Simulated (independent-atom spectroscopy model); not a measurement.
## YB₆: X-ray fluorescence

Material: YB₆, density 3.67 g/cm³ (from a cell in the Crystallography Open Database). Calculated with the Sherman equation for a thick sample under monochromatic light: primary fluorescence only, ideal detector. Only a fixed set of main lines is modelled (Kα, Kβ; from Sc Lℓ, Lη, Lα, Lβ1-4,6,15, Lγ1-3; from Gd Mα and Mβ, which are rough), and Siegbahn partners within 80 eV are merged at their weighted mean. Lines under 1 keV or 0.3 % are left out.

Input settings:

```yaml
task: "xrf"
elements: ["Y", "B"]
counts: [1, 6]
density: 3.67   # g/cm^3
photon_energy: 12.0   # keV
incidence_angle: 60   # deg
take_off_angle: 40   # deg
```

Conditions: 12 keV photons, incidence 60°, take-off 40° from the surface.

```
energy (keV)  assignment  relative intensity  depth (μm)
       1.686        Y Lℓ                 2.9         2.2
       1.762        Y Lη                 1.3         2.5
       1.922     Y Lα1,2               100.0         3.1
       1.996       Y Lβ1                52.2         3.4
       2.035       Y Lβ6                0.70         3.5
       2.068     Y Lβ3,4                17.5         3.7
       2.078    Y Lβ2,15                0.62         3.7
       2.347     Y Lγ2,3                0.71         1.1
```

The depth is the 1/e sampling depth of each line in this geometry.

No peak is listed for B: its lines are not excited, lie outside the range or fall under the cut.
